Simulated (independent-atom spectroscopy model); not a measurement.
Simulated: specular X-ray reflectivity by Parratt recursion with Névot-Croce roughness and Henke factors; no beam divergence or background; θ is the grazing angle of incidence, not 2θ. Photon energy 10000 eV (λ = 1.2398 Å).

Q: A film of Hf lies on MgO (density 3.58 g/cm³, roughness 0.41 nm). What thickness, density and surface roughness give this curve?

(θ (°), log₁₀ R): (0.100, -0.04), (0.150, -0.07), (0.200, -0.10), (0.250, -0.15), (0.300, -0.24), (0.350, -0.49), (0.400, -1.23), (0.450, -1.23), (0.500, -1.60), (0.550, -2.33), (0.600, -1.97), (0.650, -2.09), (0.700, -2.84), (0.750, -2.88), (0.800, -2.55), (0.850, -2.81), (0.900, -3.81), (0.950, -3.36), (1.000, -3.08), (1.050, -3.39), (1.100, -4.66), (1.150, -3.87), (1.200, -3.58), (1.250, -3.88), (1.300, -5.35), (1.350, -4.40), (1.400, -4.05), (1.450, -4.31), (1.500, -5.58), (1.550, -4.94), (1.600, -4.52), (1.650, -4.72), (1.700, -5.66), (1.750, -5.46), (1.800, -4.98), (1.850, -5.11), (1.900, -5.80), (1.950, -5.91), (2.000, -5.45), (2.050, -5.51), (2.100, -6.01), (2.150, -6.27), (2.200, -5.90), (2.250, -5.91), (2.300, -6.27), (2.350, -6.56), (2.400, -6.34), (2.450, -6.32), (2.500, -6.58), (2.550, -6.85)

A: The curve was made with thickness 16.9 nm, density 12.24 g/cm³ and roughness 0.63 nm. In a fit the fringe spacing fixes the thickness, the fringe contrast, and the critical angle where the film's is the higher one, the density, and the decay at high angle the roughness. Three successive clear minima on this grid, from 1.95° to 2.35°, give λ/(2Δsin θ) ≈ 18 nm without a refraction correction.
